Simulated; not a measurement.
ZnO (rock salt, space group No. 225) at seven volumes, the unnamed program at the HSE06 level (PAW), scaled uniformly. One row is withheld.

```tsv
V (Å³/atom)	P (GPa)	gap on the k-mesh (eV)
8.882	21.92	3.29
9.174	?	?
9.467	6.18	2.89
9.760	0.03	2.71
10.053	-5.18	2.54
10.346	-9.62	2.38
10.638	-13.38	2.22
```

Task: Fit the shown pressures and predict the withheld one.

Result: P = (3/2)B₀(x^(7/2) − x^(5/2))[1 + (3/4)(B′ − 4)(x − 1)] with x = (V₀/V)^(2/3). Least squares on the six rows gives V₀ = 9.762 Å³/atom, B₀ = 188 GPa, B′ = 4.43. At V = 9.174, x = 1.0423 and P = 13.41 GPa. The run itself gave 13.40 GPa.

Task: Do the same for the gap.

Result: A parabola in y = ln(V/V₀) gives E_g = 2.71 + (-5.9)y + (3)y² eV; at y = -0.0621 that is 3.09 eV. The run gave 3.09 eV.

Space group Fm-3m (rock salt). This is a known high-pressure phase of the composition, computed here without temperature. The relaxation began from a tenorite-type cell, which turned into rock salt under PBEsol; the rock-salt cell was then relaxed with HSE06. Its stability against distortions is not shown here. The volume per atom fell by 21 % from the tenorite-type start, all of it in the PBEsol step; the HSE06 relaxation then expanded the cell slightly.

Potentials: the later of the program's two PAW sets.
